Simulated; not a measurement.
Given:

AlOs:
```yaml
crystal:
  lattice:
    - [2.99250, 0.00000, 0.00000]
    - [0.00000, 2.99250, 0.00000]
    - [0.00000, 0.00000, 2.99250]
  atoms:
    - { symbol: Al, position: [0.50000, 0.50000, 0.50000] }
    - { symbol: Os, position: [0.00000, 0.00000, 0.00000] }
```

This is the PBEsol-relaxed structure.

**Question.** All from PBEsol (plane waves, PAW), unless another level is named. Predict the density of states at the Fermi level.

**Answer.** 0.65 states/eV per atom (mean over ±0.08 eV).

**Question.** Give the formation energy from the elements (no fitted shifts).

**Answer.** -0.35 eV/atom.

**Question.** What about the gap with spin–orbit coupling?

**Answer.** none (metallic).

Space group Pm-3m (CsCl type). The cell is a constructed one: a structure type filled with these elements; the Crystallography Open Database copy checked does not list it. Whether it is the stable phase at ambient conditions was not checked. The cell was relaxed with PBEsol under the symmetry of its start; of distortions, only those at the zone centre were tested. The run is not spin-polarised. The references are the lowest solids computed at this level, not always the standard phases. Spin–orbit coupling is left out wherever it is not named.

Potentials: the earlier of the program's two PAW sets. The files were generated under PBE; for other functionals the program regenerates the frozen cores, and for LDA and PBEsol the local potential too.
